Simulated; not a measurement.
As:
```
As
1.0
    3.67783     0.00000     0.00000
    0.00000     4.77506     0.00000
    0.00000     0.00000    31.00000
As
4
Direct
  0.00000   0.92788   0.53860
  0.50000   0.42788   0.46140
  0.50000   0.57212   0.53860
  0.00000   0.07212   0.46140
```
Free-standing layer in the xy plane with vacuum along z and no interaction between images.

Relaxed with PBE. Special points in fractions of this cell's reciprocal vectors: Γ (0.000, 0.000, 0.000); X (0.500, 0.000, 0.000); S (0.500, 0.500, 0.000); Y (0.000, 0.500, 0.000).

### Question
List the band energies nearest the valence-band maximum at these points for DFT-PBE with PAW potentials.

### Answer
In eV from the valence-band maximum; about four levels below and three above (degenerate sets whole), none deeper than 8.9 eV; points with the same levels are listed once.

| k | below | above |
|---|---|---|
| Γ | -2.63 -1.51 -1.10 -0.09 | 0.84 2.12 2.53 |
| X | -2.28 -2.28 -1.77 -1.77 | 1.21 1.21 1.87 1.87 |
| S | -3.85 -3.85 -1.31 -1.31 | 2.58 2.58 4.19 4.19 |
| Y | -1.72 -1.72 -0.73 -0.73 | 1.50 1.50 2.98 2.98 |

Space group Pmna (non-polar puckered layer, black-phosphorus type). The layer was typed in or built on a layer type; whether it exists free-standing was not checked. Symmetry was held in the PBE relaxation; whether a distortion lowers the energy is not shown. Scalar-relativistic: spin–orbit coupling is off unless named, which matters more the heavier the elements.

Potentials: the later of the program's two PAW sets.
